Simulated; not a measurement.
A starting guess for NbCuN2:

```
CELL_PARAMETERS angstrom
      1.59819     0.92271     5.92780
     -1.59819     0.92271     5.92780
      0.00000    -1.84543     5.92780
ATOMIC_POSITIONS crystal
  Nb 0.50000 0.50000 0.50000
  Cu 0.00000 0.00000 0.00000
  N  0.10594 0.10594 0.10594
  N  0.89406 0.89406 0.89406
```
Starting moments (μB, in the order of the atoms Nb Cu N N): 1.0 1.0 0.0 0.0.

**Question.** What pressure and largest force component does plane-wave PAW r²SCAN find here?

**Answer.** -11.3 GPa and 0.17 eV/Å.

**Question.** Cell and atoms are relaxed under the start's symmetry. What changes?

**Answer.** The volume shrinks by 5.6 % and the energy changes by -28 meV/atom; space group R-3m. Structure at the end of this first relaxation, on a coarse k-mesh:
```
CELL_PARAMETERS angstrom
      1.57249     0.90788     5.78161
     -1.57249     0.90788     5.78161
      0.00000    -1.81575     5.78161
ATOMIC_POSITIONS crystal
  Nb 0.50000 0.50000 0.50000
  Cu 0.00000 0.00000 0.00000
  N  0.10574 0.10574 0.10574
  N  0.89426 0.89426 0.89426
```

The start of the workflow was typed in or built on a structure type; neither database checked (COD, Materials Project) lists it. Its standing as an ambient phase is unchecked. The r²SCAN relaxation kept the symmetry of its start; its stability against distortions is not shown here. The workflow began spin-polarised and lost its moments.

Potentials: the earlier of the program's two PAW sets. The files were generated under PBE; for other functionals the program regenerates the frozen cores, and for LDA and PBEsol the local potential too.
